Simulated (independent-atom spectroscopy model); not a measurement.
# PdSO₄: electron backscattering and penetration

Material: PdSO₄, density 3.694 g/cm³ (from a DFT-relaxed cell). Simulated by single-scattering Monte Carlo in a thick homogeneous target (6000 tracks per energy, so values carry statistical noise): Dirac partial-wave elastic cross sections of free atoms and continuous slowing down by the Joy-Luo formula, without straggling or secondary electrons. Tracks are followed down to 3 % of the beam energy or 100 eV, whichever is larger.

Beam tilt 60° from the normal.

| beam (keV) | backscatter coefficient | mean exit energy / beam energy | depth holding 99 % of tracks (nm) | median deposition depth (nm) | radius holding 90 % of exits (nm) |
| --- | --- | --- | --- | --- | --- |
| 5 | 0.46 | 0.73 | 220 | 55 | 150 |
| 15 | 0.47 | 0.76 | 1300 | 350 | 880 |
| 25 | 0.47 | 0.77 | 3100 | 860 | 2000 |

Run: 0.97 s of CPU time on 1 thread of Intel(R) Xeon(R) Processor @ 2.60GHz (shared host), peak memory 0.87 GiB.
